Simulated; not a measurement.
Al started midway between two neighbours in β-Si3N4, 43 atoms, charge +2

Level of theory: DFT, PBEsol, PAW, plane waves.

The input as it was run:

```yaml
crystal:
  lattice:
    - [7.624715, 0.000000, 0.000000]
    - [-3.812357, 6.603197, 0.000000]
    - [0.000000, 0.000000, 8.731299]
  atoms:
    - { symbol: Si, position: [0.172418, 0.768203, 0.077415] }
    - { symbol: Si, position: [0.176626, 0.768914, 0.414944] }
    - { symbol: Si, position: [0.173751, 0.766860, 0.747249] }
    - { symbol: Si, position: [0.233239, 0.406262, 0.084195] }
    - { symbol: Si, position: [0.188142, 0.448724, 0.320507], spin: 0.333 }
    - { symbol: Si, position: [0.233142, 0.404474, 0.752005] }
    - { symbol: Si, position: [0.596688, 0.827916, 0.080211] }
    - { symbol: Si, position: [0.591167, 0.823794, 0.414438] }
    - { symbol: Si, position: [0.593838, 0.825856, 0.748624] }
    - { symbol: Si, position: [0.824841, 0.231374, 0.248739] }
    - { symbol: Si, position: [0.825093, 0.231106, 0.583795] }
    - { symbol: Si, position: [0.827777, 0.234392, 0.920601] }
    - { symbol: Si, position: [0.770151, 0.592751, 0.246380] }
    - { symbol: Si, position: [0.764809, 0.594494, 0.583678] }
    - { symbol: Si, position: [0.771517, 0.594567, 0.918340] }
    - { symbol: Si, position: [0.402666, 0.170746, 0.249060] }
    - { symbol: Si, position: [0.407293, 0.173980, 0.581749] }
    - { symbol: Si, position: [0.404155, 0.171126, 0.917646] }
    - { symbol: N, position: [0.331753, 0.667575, 0.083768] }
    - { symbol: N, position: [0.335533, 0.670040, 0.417336] }
    - { symbol: N, position: [0.341024, 0.671274, 0.750493] }
    - { symbol: N, position: [0.669611, 0.332286, 0.249255] }
    - { symbol: N, position: [0.663569, 0.329885, 0.584911] }
    - { symbol: N, position: [0.667811, 0.337417, 0.916119] }
    - { symbol: N, position: [0.332808, 0.032494, 0.079427] }
    - { symbol: N, position: [0.327304, 0.028982, 0.417126] }
    - { symbol: N, position: [0.323482, 0.024734, 0.746846] }
    - { symbol: N, position: [0.975490, 0.304632, 0.087041] }
    - { symbol: N, position: [0.969592, 0.297785, 0.417518] }
    - { symbol: N, position: [0.971881, 0.300830, 0.747598] }
    - { symbol: N, position: [0.701639, 0.668635, 0.085085] }
    - { symbol: N, position: [0.696133, 0.668302, 0.417977] }
    - { symbol: N, position: [0.704401, 0.674601, 0.751081] }
    - { symbol: N, position: [0.673852, 0.975131, 0.254353] }
    - { symbol: N, position: [0.673507, 0.972473, 0.581738] }
    - { symbol: N, position: [0.670774, 0.970091, 0.918379] }
    - { symbol: N, position: [0.028892, 0.698559, 0.249939] }
    - { symbol: N, position: [0.026399, 0.697880, 0.584083] }
    - { symbol: N, position: [0.030075, 0.701652, 0.917201] }
    - { symbol: N, position: [0.301182, 0.330076, 0.248619] }
    - { symbol: N, position: [0.338243, 0.284091, 0.679306], spin: 0.333 }
    - { symbol: N, position: [0.306100, 0.332612, 0.917005] }
    - { symbol: Al, position: [0.268436, 0.365202, 0.497842], spin: 0.333 }
  symmetry: { detect: false }
kpoints:
  mp_grid: { grid: [1, 1, 1], shift: [0.25, 0.25, 0.25] }
hamiltonian:
  xc: pbesol
total_charge: 2
magnetization:
  spin_polarized: true
scf:
  occupations: { method: fermi_dirac, width: 0.01 }
relax:
  f_tol: 0.03
  max_steps: 80
  escape_saddle: false
  adjacent_minimum: "off"
output:
  forces: true
  eigenvalues: true
  populations: true
  charged_corrections: { epsilon: 8 }
  write_density: true
  write_potential: true
  elf: true
  volumetric_format: npy
```

Launch command:

```sh
dft run in.yaml --threads 2 --pin off --max-ram 20900MiB --runs-dir r --events-out ev --progress --plain --backend cuda --devices 0, --max-vram 18GiB
```

Output (machine lines and repeated set-up lines are left out; […] marks rows cut from tables):

```
Pseudopotentials: kind: paw
Functional definition: PBEsol
  exchange = pbesol_x
  correlation = pbesol_c
Crystal: 43 atoms, lattice volume = 439.599 Å³
Basis set: ecut = 420 eV, 8663 PW (Γ), exchange–correlation on 108×108×120 points (8 copies of the dense FFT grid, shifted against one another)
Bands: 140, of which v1, the nominal top of the filled ones, is band 97 counted from 1 (96 counted from 0)
Symmetry: 1 space group operations
k-points: 1
Non-local potential: Si, projectors of the file, l = 0: 2, l = 1: 2, l = 2: 2
Non-local potential: N, projectors of the file, l = 0: 2, l = 1: 2, l = 2: 1
Non-local potential: Al, projectors of the file, l = 0: 2, l = 1: 2, l = 2: 1
PAW form: soft (Blöchl's): semilocal exchange-correlation on the pseudo side does not see the compensation charge
PAW frozen core: Si, regenerated for the run's functional, and the local potential with it (the file was generated under x = pbe(κ = 0.804, μ = 0.2195149727645171), c = pbe(β = 0.06672455060314922))
PAW frozen core: N, regenerated for the run's functional, and the local potential with it (the file was generated under x = pbe(κ = 0.804, μ = 0.2195149727645171), c = pbe(β = 0.06672455060314922))
[…]
Initial density: superposition of atomic densities (chi_scale 0.1, normalization cell, long waves kept (reshape's long-wave potential 0.20 eV rms))
Starting moments: Σ|m| = 0.999 μB on 3 of 43 sites
Initial wavefunctions: pseudopotential atomic-orbital guess
Functional: x = pbesol(κ = 0.804, μ = 0.12345679012345678), c = pbesol(β = 0.046)
SCF iter   1: F=—  HF=-20884.966483 eV  |F-HF|=—  |Δ(HF+E_count)|=         —  Δρ=7.92e-2 (↑7.90e-2 ↓7.92e-2)  dr2=1.18e2  dr2_m=8.89e-2  M=1.000 μB ∫|m|=1.031 μB  β_m=0.30  ethr=3.10e-3  ⟨swp⟩=6.0  Hψ=1274  notcnv=0  defer=39
[…]
spin=Collinear: Resta preconditioning applied to the charge; magnetization (m = ρ↑ − ρ↓) channel mixes plain (no charge-response kernel on spin).
SCF iter   2: F=—  HF=-20856.914353 eV  |F-HF|=—  |Δ(HF+E_count)|=    2.81e1  Δρ=3.92e-2 (↑3.92e-2 ↓3.91e-2)  dr2=2.86e1  dr2_m=5.37e-2  M=1.000 μB ∫|m|=1.046 μB  β_m=0.30  ethr=3.10e-3  ⟨swp⟩=3.0  Hψ=532  notcnv=0  defer=78
[…]
Mixer restart at iter 7: flushing history
spin-set hold released at iteration 7 (site moments contracting): the magnetisation degrees of freedom join the quasi-Newton model from the next iteration; the mixer history was flushed
[…]
SCF 1 converged in 14 iterations: F = -20848.321132 eV  dr2 = 1.15e-7
[…]
relax step   1: F+E_penalty+E_count = -20848.32113187 eV  Δ(F+E_penalty+E_count) = +0.000e0 eV  max|allowed force component| = 1.084e1 eV/Å  Δτ_max = 0.0000 Å  (14 SCF iters, dr2 threshold 2.25e-5 eV, accepted)
Initial density: handed on by an earlier stage of this run
Starting moments: Σ|m| = 0.999 μB on 3 of 43 sites; this step starts from the density that it was given
Initial wavefunctions: those handed on with the density
[…]
spin=Collinear: Resta preconditioning applied to the charge; magnetization (m = ρ↑ − ρ↓) channel mixes plain (no charge-response kernel on spin).
[…]
relax step   2: F+E_penalty+E_count = -20852.71898764 eV  Δ(F+E_penalty+E_count) = -4.398e0 eV  max|allowed force component| = 6.003e0 eV/Å  Δτ_max = 0.1597 Å  (7 SCF iters, dr2 threshold 1.00e-4 eV, accepted)
[…]
spin=Collinear: Resta preconditioning applied to the charge; magnetization (m = ρ↑ − ρ↓) channel mixes plain (no charge-response kernel on spin).
relax step   3: F+E_penalty+E_count = -20855.94359049 eV  Δ(F+E_penalty+E_count) = -3.225e0 eV  max|allowed force component| = 3.190e0 eV/Å  Δτ_max = 0.1949 Å  (6 SCF iters, dr2 threshold 1.00e-4 eV, accepted)
[…]
spin=Collinear: Resta preconditioning applied to the charge; magnetization (m = ρ↑ − ρ↓) channel mixes plain (no charge-response kernel on spin).
relax step   4: F+E_penalty+E_count = -20857.34388679 eV  Δ(F+E_penalty+E_count) = -1.400e0 eV  max|allowed force component| = 2.141e0 eV/Å  Δτ_max = 0.2000 Å  (6 SCF iters, dr2 threshold 1.00e-4 eV, accepted)
[…]
spin=Collinear: Resta preconditioning applied to the charge; magnetization (m = ρ↑ − ρ↓) channel mixes plain (no charge-response kernel on spin).
relax step   5: F+E_penalty+E_count = -20858.34851087 eV  Δ(F+E_penalty+E_count) = -1.005e0 eV  max|allowed force component| = 1.545e0 eV/Å  Δτ_max = 0.1950 Å  (6 SCF iters, dr2 threshold 1.00e-4 eV, accepted)
[…]
spin=Collinear: Resta preconditioning applied to the charge; magnetization (m = ρ↑ − ρ↓) channel mixes plain (no charge-response kernel on spin).
relax step   6: F+E_penalty+E_count = -20859.01531383 eV  Δ(F+E_penalty+E_count) = -6.668e-1 eV  max|allowed force component| = 1.253e0 eV/Å  Δτ_max = 0.2000 Å  (5 SCF iters, dr2 threshold 1.00e-4 eV, accepted)
[…]
spin=Collinear: Resta preconditioning applied to the charge; magnetization (m = ρ↑ − ρ↓) channel mixes plain (no charge-response kernel on spin).
relax step   7: F+E_penalty+E_count = -20859.12629251 eV  Δ(F+E_penalty+E_count) = -1.110e-1 eV  max|allowed force component| = 2.085e0 eV/Å  Δτ_max = 0.1908 Å  (6 SCF iters, dr2 threshold 1.00e-4 eV, accepted)
[…]
spin=Collinear: Resta preconditioning applied to the charge; magnetization (m = ρ↑ − ρ↓) channel mixes plain (no charge-response kernel on spin).
relax step   8: F+E_penalty+E_count = -20859.46740927 eV  Δ(F+E_penalty+E_count) = -3.411e-1 eV  max|allowed force component| = 4.588e-1 eV/Å  Δτ_max = 0.1623 Å  (6 SCF iters, dr2 threshold 1.00e-4 eV, accepted)
[…]
spin=Collinear: Resta preconditioning applied to the charge; magnetization (m = ρ↑ − ρ↓) channel mixes plain (no charge-response kernel on spin).
relax step   9: F+E_penalty+E_count = -20859.48089773 eV  Δ(F+E_penalty+E_count) = -1.349e-2 eV  max|allowed force component| = 2.609e-1 eV/Å  Δτ_max = 0.0608 Å  (6 SCF iters, dr2 threshold 1.32e-5 eV, accepted)
preconditioner: auto → Resta (q_TF=auto, 2.379 Å⁻¹)  ε∞=4.0  [insulator: Δε(μ)=0.829 eV  Ē_g=14.140 eV  σ=0.010 eV  W_gap=1.00  n_scr=96 (ndim 8)  ℏωp=24.6 eV  f_vac=0.040  D(μ)=0.00/eV (n_scr^D=0)  ε∞_Penn≈4.0]
spin=Collinear: Resta preconditioning applied to the charge; magnetization (m = ρ↑ − ρ↓) channel mixes plain (no charge-response kernel on spin).
SCF 10 converged in 6 iterations: F = -20859.499008 eV  dr2 = 1.31e-6
  Residual-converged pass: ⟨swp⟩=1.0  Hψ=288  notcnv=0  max |occ|·‖R‖ = 7.0e-9 eV (tolerance 1.0e-8 eV)  dr2=1.31e-6  dr2_m=2.78e-9  dr2_onsite=4.77e-8  max |Δocc| = 0.0e0
  greatest PAW one-centre occupation: 0.797 electrons in one spin orbital (limit 2), on the N atom at site 39 (counted from 0), in its partial waves of l = 0
relax step  10: F+E_penalty+E_count = -20859.49900824 eV  Δ(F+E_penalty+E_count) = -1.811e-2 eV  max|allowed force component| = 7.341e-2 eV/Å  Δτ_max = 0.0331 Å  (6 SCF iters, dr2 threshold 4.26e-6 eV, accepted)
[…]
preconditioner: auto → Resta (q_TF=auto, 2.379 Å⁻¹)  ε∞=4.0  [insulator: Δε(μ)=0.828 eV  Ē_g=14.132 eV  σ=0.010 eV  W_gap=1.00  n_scr=96 (ndim 8)  ℏωp=24.6 eV  f_vac=0.039  D(μ)=0.00/eV (n_scr^D=0)  ε∞_Penn≈4.0]
spin=Collinear: Resta preconditioning applied to the charge; magnetization (m = ρ↑ − ρ↓) channel mixes plain (no charge-response kernel on spin).
[…]
SCF 11 converged in 7 iterations: F = -20859.500353 eV  dr2 = 1.72e-8
  greatest PAW one-centre occupation: 0.797 electrons in one spin orbital (limit 2), on the N atom at site 27 (counted from 0), in its partial waves of l = 0
relax step  11: F+E_penalty+E_count = -20859.50035259 eV  Δ(F+E_penalty+E_count) = -1.344e-3 eV  max|allowed force component| = 9.502e-2 eV/Å  Δτ_max = 0.0231 Å  (7 SCF iters, accepted)
[…]
preconditioner: auto → Resta (q_TF=auto, 2.379 Å⁻¹)  ε∞=4.0  [insulator: Δε(μ)=0.827 eV  Ē_g=14.133 eV  σ=0.010 eV  W_gap=1.00  n_scr=96 (ndim 8)  ℏωp=24.6 eV  f_vac=0.040  D(μ)=0.00/eV (n_scr^D=0)  ε∞_Penn≈4.0]
spin=Collinear: Resta preconditioning applied to the charge; magnetization (m = ρ↑ − ρ↓) channel mixes plain (no charge-response kernel on spin).
[…]
SCF iter   5: F=—  HF=-20859.501491 eV  |F-HF|=—  |Δ(HF+E_count)|=   1.93e-7  Δρ=3.29e-6 (↑3.28e-6 ↓3.29e-6)  dr2=1.82e-7  dr2_m=7.22e-10  M=1.000 μB ∫|m|=1.045 μB  β_m=0.73  ethr=9.56e-10  ⟨swp⟩=2.0  Hψ=375  notcnv=0  defer=72
SCF iter   6: F=-20859.501491 eV  HF=-20859.501491 eV  |F-HF|=1.08e-8  |Δ(HF+E_count)|=   2.57e-9  Δρ=1.16e-6 (↑1.15e-6 ↓1.16e-6)  dr2=2.27e-8  dr2_m=1.66e-10  M=1.000 μB ∫|m|=1.045 μB  ethr=5.18e-11  ⟨swp⟩=17.0  Hψ=2240  notcnv=0
SCF 12 converged in 6 iterations: F = -20859.501491 eV  dr2 = 2.27e-8
relax step  12: F+E_penalty+E_count = -20859.50149149 eV  Δ(F+E_penalty+E_count) = -1.139e-3 eV  max|allowed force component| = 1.971e-2 eV/Å  Δτ_max = 0.0098 Å  (6 SCF iters, accepted)
SCF converged after 6 iterations
Magnetization: 1.0000 μB (97.0000 up, 96.0000 down)
Absolute magnetization: 1.0461 μB (∫|ρ↑−ρ↓|, with the PAW one-centre terms)
Spin contamination: 0.0015 ħ² per cell (⟨S²⟩ above its minimum at these occupations)
Per-site moments (μB) at R_I (Å): [(0.0019360068864307327, 0.6977898558343092), (0.0012970262964908921, 0.683907744540986), (0.0002109807879457989, 0.7106419016433578), (0.007224988865596099, 0.7034901281097798), (0.11892747207823065, 0.7119843964886308), (0.00017693060477421536, 0.6926820589474577), (0.0034291718063373835, 0.7105791042110815), (0.0002572664458785975, 0.6956635638424504), (0.00170
Free energy (F): -20859.501491 eV
Harris-Foulkes:  -20859.501491 eV  (|F-HF|=1.08e-8)
Internal energy: -20859.501491 eV  (E = F + TS)
E sigma→0 (E₀):  -20859.501491 eV
Fermi energy:    10.676373 eV
--- Per-component energies (eV) ---
  E_band       = 211.413843
  E_kinetic    = 4058.285933
  E_local      = -6527.251531  (includes V_loc(G=0)·N_el)
  E_nonlocal   = 1546.622977
  E_hartree    = 2200.601542
  E_xc         = -2484.823765
  E_vxc        = -2740.186412  (∫ρ·V_xc dr)
  E_paw        = -12391.845609  (= ΣΔE_a)
  E_vpaw       = -527.261781  (= ΣTr[D̂ρ^β])
  E_aug_tail   = 0.002420  (compensation charges beyond the density's cutoff)
  E_ewald      = -7262.355060
  E_core_change = 1.261603  (= ΣΔE_core)
  E_smearing   = -0.000000  (= −TS)
  E_closure    = -0.000000  (closes the sum)
  E_deformation_potential = 33.707854  (in the stress; not in F)
  Σ components = -20859.501491   (vs F -20859.501491, Δ=0.00e0)
--- Forces (eV/Å), atoms counted from 1 ---
  atom   1  Si     0.00214242    -0.00150838     0.00781404
  atom   2  Si     0.00631424    -0.01386245    -0.00885793
  atom   3  Si    -0.00078751     0.00103918    -0.00103199
  atom   4  Si     0.00286916     0.00285120    -0.00758675
  atom   5  Si     0.00759328     0.01970569     0.00727130
  atom   6  Si     0.00278051     0.00328390     0.00332882
  atom   7  Si    -0.00138836    -0.00072497     0.00208549
  atom   8  Si    -0.00631665    -0.00240259     0.00147105
  atom   9  Si    -0.00122665    -0.00138047     0.00053194
  atom  10  Si    -0.00669310    -0.00687017     0.00182020
  atom  11  Si    -0.00305688    -0.00154817    -0.00303459
  atom  12  Si    -0.00169748    -0.00276253    -0.00082601
  atom  13  Si     0.00216609    -0.00366571    -0.00257130
  atom  14  Si    -0.00479571    -0.00340228     0.00344506
  atom  15  Si    -0.00009797    -0.00024928     0.00003455
  atom  16  Si     0.00413294     0.00344929     0.00061498
  atom  17  Si     0.00265163     0.00355535    -0.00060683
  atom  18  Si     0.00069474     0.00026421     0.00170298
  atom  19  N     -0.00113224    -0.00620078     0.00391482
  atom  20  N     -0.00314179     0.00577458    -0.00207970
  atom  21  N      0.00011497     0.00100114     0.00134073
  atom  22  N      0.00229536    -0.00024031    -0.00429299
  atom  23  N     -0.00633916     0.00235000    -0.00248207
  atom  24  N     -0.00043216     0.00077466     0.00178665
  atom  25  N     -0.00168200    -0.00352492     0.00338873
  atom  26  N      0.00105516    -0.00111574    -0.00025053
  atom  27  N      0.00035057    -0.00241682     0.00151166
  atom  28  N      0.00351763     0.00490171     0.00531651
  atom  29  N     -0.00068782     0.00658374    -0.00646992
  atom  30  N     -0.00080738     0.00056712     0.00092671
  atom  31  N      0.00151154    -0.00002172     0.00081921
  atom  32  N      0.00014361    -0.00163905    -0.00303329
  atom  33  N     -0.00103759     0.00156199     0.00160222
  atom  34  N      0.00192874    -0.00023283    -0.00344721
  atom  35  N      0.00090574    -0.00161504     0.00005712
  atom  36  N      0.00026990     0.00017633     0.00080369
  atom  37  N     -0.00169942    -0.00470941     0.00431670
  atom  38  N      0.00309110     0.00184504    -0.00024059
  atom  39  N     -0.00069882    -0.00143741    -0.00226892
  atom  40  N     -0.00261255     0.00380416     0.00187675
  atom  41  N      0.00536635    -0.00068406    -0.01347130
  atom  42  N     -0.00025630     0.00050436     0.00249811
  atom  43  Al    -0.00526310    -0.00181543     0.00228857
  max |Σ_I F_I| component: 4.50e-5 eV/Å
--- Charged-cell corrections in eV (Makov–Payne, q = +2.000 e, ε = 8.000) ---
  F (periodic)     = -20859.501491  (uncorrected; the corrections below are reported, never added to it)
  E_corr1          = +1.334150  (monopole, q²α_M/2εL)
  F Makov-Payne    = -20858.167342  (F + E_corr1; no measured alignment; for a localised charge, not one spread in a band: unchecked)
--- Band table (eV) ---
  k-point 0 ↑: bands = ["-9.9809", "-9.2787", "-8.8341", "-8.6779", "-8.3872", "-8.0642", "-7.9386", "-7.8699", "-7.5721", "-7.4128", "-7.2097", "-7.0710", "-6.9024", "-6.8066", "-6.7341", "-6.5238", "-6.4039", "-6.2089", "-6.1774", "-6.1191", "-6.0218", "-5.8998", "-5.7331", "-5.6321", "-1.6084", "-1.1947", "-0.8615", "-0.6818", "-0.4278", "-0.2827", "-0.0775", "0.0714", "0.2157", "0.2869", "0.47 …
  k-point 0 ↓: bands = ["-9.9308", "-9.2570", "-8.8070", "-8.6514", "-8.3698", "-8.0397", "-7.9068", "-7.8320", "-7.5453", "-7.3937", "-7.1977", "-7.0356", "-6.8765", "-6.7870", "-6.7119", "-6.4923", "-6.3904", "-6.1946", "-6.1464", "-6.0610", "-5.9767", "-5.8909", "-5.7178", "-5.6210", "-1.5423", "-1.1012", "-0.8239", "-0.6644", "-0.3788", "-0.2538", "-0.0450", "0.1093", "0.2304", "0.3202", "0.49 …
--- Relaxed structure (12 steps of the walk, 12 accepted, 0 SCFs on fresh bases) ---
  F+E_penalty+E_count = -20859.50149149 eV   max|allowed force component| = 1.971e-2 eV/Å
  atoms:
    - { symbol: Si, position: [0.1771108487088007, 0.7700687754101442, 0.07953251239711019] }
    - { symbol: Si, position: [0.1776240499148635, 0.801865023364604, 0.43864026051385363] }
    - { symbol: Si, position: [0.1742669704816409, 0.7599524991091152, 0.7581812955347472] }
    - { symbol: Si, position: [0.22775610724083628, 0.39002592873158437, 0.08647068500210414] }
    - { symbol: Si, position: [0.1268718184680683, 0.5114157654729466, 0.30299354773949844] }
    - { symbol: Si, position: [0.23321613331436725, 0.39772802906277566, 0.7576076157430235] }
    - { symbol: Si, position: [0.5911041682984428, 0.8167442015013366, 0.08080473829550869] }
    - { symbol: Si, position: [0.593636308370143, 0.8359289830375897, 0.4199790323537723] }
    - { symbol: Si, position: [0.5902859677216513, 0.8215956614704604, 0.7520989832875138] }
    - { symbol: Si, position: [0.8146590147771255, 0.20843762079624095, 0.24406762353937062] }
    - { symbol: Si, position: [0.8369392396575339, 0.23477807151799987, 0.5833862562931224] }
    - { symbol: Si, position: [0.8224093034281866, 0.2241228929289834, 0.9128880227325769] }
    - { symbol: Si, position: [0.7554851189827677, 0.5794440541536282, 0.2521411654221072] }
    - { symbol: Si, position: [0.764470385722714, 0.5890229530681602, 0.594726765385277] }
    - { symbol: Si, position: [0.7652098193816628, 0.5877561750355464, 0.9203232573107575] }
    - { symbol: Si, position: [0.41479984001772485, 0.17118414943793514, 0.2487384085214246] }
    - { symbol: Si, position: [0.42179702677698433, 0.17151615518441193, 0.60143534551271] }
    - { symbol: Si, position: [0.40851709897469013, 0.17048317481406675, 0.9211181728289979] }
    - { symbol: N, position: [0.32700861321536123, 0.6575615477235128, 0.08689176497032863] }
    - { symbol: N, position: [0.32530630112925407, 0.6755117072314515, 0.4225179092225547] }
    - { symbol: N, position: [0.33081737239912706, 0.6577377700195962, 0.7497314315729419] }
    - { symbol: N, position: [0.6730257233356044, 0.32681842875405287, 0.24860562721043836] }
    - { symbol: N, position: [0.6785123358971252, 0.3346911215480312, 0.5877463158770813] }
    - { symbol: N, position: [0.6676009899639053, 0.3294667455587183, 0.9196965313728713] }
    - { symbol: N, position: [0.3325038171287635, 0.023903783562200222, 0.08765009785946115] }
    - { symbol: N, position: [0.34680330126858344, 0.04627108119584554, 0.4241605897276317] }
    - { symbol: N, position: [0.3413342882882568, 0.01829516512688482, 0.7599850668840754] }
    - { symbol: N, position: [0.9629040532402742, 0.27495740928736206, 0.08027645123735287] }
    - { symbol: N, position: [0.9672199097881653, 0.29987172272613477, 0.4091519554008003] }
    - { symbol: N, position: [0.9732432238157406, 0.2966251920017472, 0.7509271323670984] }
    - { symbol: N, position: [0.7070093967163106, 0.6712133609966775, 0.08826640011012965] }
    - { symbol: N, position: [0.6681890892975453, 0.6454021544948954, 0.42260680292196307] }
    - { symbol: N, position: [0.6972114119745914, 0.6675745020703165, 0.7565991030702575] }
    - { symbol: N, position: [0.6592845591762386, 0.9551525476117769, 0.24924613234695125] }
    - { symbol: N, position: [0.6734392732977332, 0.970505814993895, 0.585020211081692] }
    - { symbol: N, position: [0.6631408460471425, 0.9627952395148739, 0.917331785807297] }
    - { symbol: N, position: [0.03355769431833927, 0.6893549897716506, 0.2646217827130303] }
    - { symbol: N, position: [0.026058280135799472, 0.7112826773730593, 0.5925254859814802] }
    - { symbol: N, position: [0.026347704961049323, 0.6925749256887862, 0.9216450918734033] }
    - { symbol: N, position: [0.3270185208495517, 0.3366387712514731, 0.24381450242503616] }
    - { symbol: N, position: [0.3151932035586196, 0.3184424508905181, 0.6089030020721594] }
    - { symbol: N, position: [0.3004828095161244, 0.3223447332348314, 0.9225466470289233] }
    - { symbol: Al, position: [0.3674320604425892, 0.4457140432741793, 0.4340204904515645] }
--- Löwdin populations: 43 sites ---
  site symbol       q [e]    m [muB]
     0     Si      2.5545     0.0062
     1     Si      2.5460     0.0054
[…]
    41      N      5.9365     0.0031
    42     Al      1.8426     0.0001
  spilling = 0.014370 (of n_electrons = 193.000000)
```

Total energies depend on the potentials used, so only differences within one code and one set of settings carry meaning.

One k point and one spin start were run, so the state needn't be the lowest, and an added charge can sit in a band of the host.

Time: 42 s of wall time on one NVIDIA H100 with 2 processor threads, on a host shared with other runs; peak host memory 1.4 GiB.
